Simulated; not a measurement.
Sb on a N site in N

Theory: DFT PBE+D3(BJ), scalar-relativistic, plane waves, PAW. (420 eV cutoff, 2×2×2 k-mesh, shifted by half a step, Gaussian smearing of 0.01 eV, collinear spin in charge +1, -1 alone)

Host crystal, relaxed:

```
N
1.0
     4.09432    0.00000    0.00000
     0.00000    4.09432    0.00000
     0.00000    0.00000    5.32496
N
4
Direct
  0.90487 0.90487 0.00000
  0.59513 0.40487 0.50000
  0.09513 0.09513 0.00000
  0.40487 0.59513 0.50000
```

Supercell of 32 atoms, rows in host cell vectors: 0 2 -1; 0 -2 -1; -2 0 1. Atoms relax at the host's cell, keeping the symmetry that the supercell leaves at the site. The cell is small, so energies carry finite-size errors of tenths of an eV. The host's Kohn–Sham gap is 6.98 eV. Atoms are taken from and returned to the elements' standard states. Charged cells are corrected for image charges with the computed static dielectric tensor (mean 1.6) and aligned with the host's potential at far atoms (alignment terms reach 0.85 eV; the program doubts the alignment in some charges, where it is up to 0.85 eV). No band-filling term is added, and the Fermi level counts from the host's valence band top.

Spin-orbit coupling is left out, which matters for the bands and energies of heavy elements.

Defect: Sb on a N site at (0.905, 0.905, 0.000) of the host cell.

(1) What is the formation energy of the neutral defect?

(2) Does the neutral defect carry a moment, and how do its surroundings relax?

(3) Charges +1, 0, -1 were computed. Which is stable where in the gap?

Results:

(1) 3.99 eV.

(2) The neutral run had no spin polarisation, so a moment wasn't tested. The nearest neighbours before are 1 N at 1.10 Å; after relaxation the atoms near the site are 1 N at 1.83 Å; the largest move is 0.92 Å.

(3) Among the charges computed the stable one is +1 at the valence band top, changing to 0 at 1.59 eV. In charge -1 the extra carrier would gain by moving to a band edge of the host, so it isn't bound in the gap. Levels between neighbouring charges: (+1/0) 1.59 eV, (0/-1) 7.71 eV.

Wall time of the runs, where recorded: PBE+D3(BJ) single point (32 atoms), 5.5 s on 4 threads of Arm Neoverse V2; PBE+D3(BJ) cell relaxation (2 atoms), 33 s on one thread of Intel Xeon 6975P-C (Granite Rapids); PBE+D3(BJ) relaxation (3 runs, 32 atoms), 4.5 to 8 min each on 4 threads (processor not recorded). Launch command of the longest: `dft run input.yaml --threads 4 --pin off --max-ram 6144MiB --backend cpu --events-out ev --progress --plain --runs-dir out`. This isn't a like-for-like benchmark. Some machines were shared, so the times are rough. The program was a development build.
